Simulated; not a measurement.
SiO₂:
Space group P6₃/mmc (No. 194); a = b = 2.613 Å, c = 9.879 Å, α = β = 90.00°, γ = 120.00°

```csv
atom,site,symmetry,x,y,z
Si,2c,-6m2,0.3333,0.6667,0.2500
O,4f,3m.,0.6667,0.3333,0.1402
```

Relaxed with PBE+D3(BJ).

Q: Which orbitals make up the states near the band edges in plane-wave PAW PBE+D3(BJ)?

A: Top 1 eV of the valence band: O 2p 98 %. Bottom 1 eV of the conduction band: O 2p 28 %, Si 3s 27 %, Si 3p 19 %, O 2s 15 %, outside the projected shells 11 %. Projections are on Löwdin-orthogonalised atomic valence shells; empty p or d shells of many metals are not among them.

Q: Tabulate the density of states.

A: States/eV per cell of 6 atoms, in 0.25 eV bins, energy from the valence-band maximum.

```
E (eV)  total  O 2p  Si 3p  Si 3s
------  -----  ----  -----  -----
-7.85    0.76  0.39   0.09   0.18
-7.60    0.68  0.34   0.08   0.15
-7.35    0.75  0.38   0.10   0.14
-7.10    0.84  0.43   0.11   0.15
-6.85    1.28  0.71   0.12   0.19
-6.60    2.05  1.13   0.13   0.26
-6.35    1.42  0.78   0.12   0.17
-6.10    0.94  0.55   0.13   0.10
-5.85    2.02  1.52   0.42   0.04
-5.60    2.06  1.57   0.40   0.03
-5.35    4.47  3.44   0.68   0.09
-5.10    4.99  3.83   0.71   0.10
-4.85    4.19  3.23   0.41   0.10
-4.60    4.55  3.45   0.40   0.10
-4.35    4.90  3.82   0.43   0.07
-4.10    3.89  3.07   0.41   0.06
-3.85    2.67  2.18   0.34   0.05
-3.60    3.28  2.69   0.45   0.04
-3.35    2.70  2.28   0.30   0.03
-3.10    2.47  2.13   0.23   0.02
-2.85    2.43  2.14   0.18   0.02
-2.60    2.41  2.17   0.14   0.01
-2.35    2.66  2.45   0.11   0.01
-2.10    2.51  2.36   0.06   0.00
-1.85    3.17  3.05   0.03   0.00
-1.60    2.32  2.24   0.01   0.00
-1.35    2.46  2.38   0.01   0.00
-1.10    2.51  2.44   0.01   0.00
-0.85    2.80  2.74   0.00   0.00
-0.60    2.58  2.52   0.01   0.00
-0.35    4.59  4.50   0.01   0.00
-0.10    5.55  5.45   0.01   0.00
0.15     0.00  0.00   0.00   0.00
0.40     0.00  0.00   0.00   0.00
0.65     0.00  0.00   0.00   0.00
0.90     0.00  0.00   0.00   0.00
1.15     0.00  0.00   0.00   0.00
1.40     0.00  0.00   0.00   0.00
1.65     0.00  0.00   0.00   0.00
1.90     0.00  0.00   0.00   0.00
2.15     0.00  0.00   0.00   0.00
2.40     0.00  0.00   0.00   0.00
2.65     0.00  0.00   0.00   0.00
2.90     0.00  0.00   0.00   0.00
3.15     0.01  0.00   0.00   0.00
3.40     0.07  0.02   0.00   0.03
3.65     0.15  0.04   0.01   0.06
3.90     0.32  0.10   0.05   0.10
4.15     1.18  0.32   0.39   0.11
4.40     1.54  0.45   0.51   0.13
4.65     2.03  0.66   0.66   0.17
4.90     3.12  1.11   0.98   0.27
5.15     4.04  1.59   1.31   0.28
5.40     3.48  1.50   1.27   0.14
5.65     0.06  0.03   0.03   0.00
5.90     0.00  0.00   0.00   0.00
6.15     0.00  0.00   0.00   0.00
6.40     0.01  0.00   0.00   0.01
6.65     0.50  0.16   0.01   0.28
6.90     1.12  0.36   0.03   0.64
7.15     1.54  0.49   0.06   0.87
7.40     1.77  0.55   0.11   0.98
7.65     2.45  0.78   0.17   1.33
7.90     3.26  1.06   0.27   1.75
```

Space group P6_3/mmc. The cell is a constructed one: a structure type filled with these elements; the Crystallography Open Database files this formula in space group No. 194, but the cells were not matched. It is not the phase usual at ambient conditions (space group No. 92, 152, 154). Symmetry was held in the PBE+D3(BJ) relaxation. At this level the phase is dynamically unstable (imaginary phonons). The volume moved by 33 % from the start of the relaxation.

Potentials: the later of the program's two PAW sets.
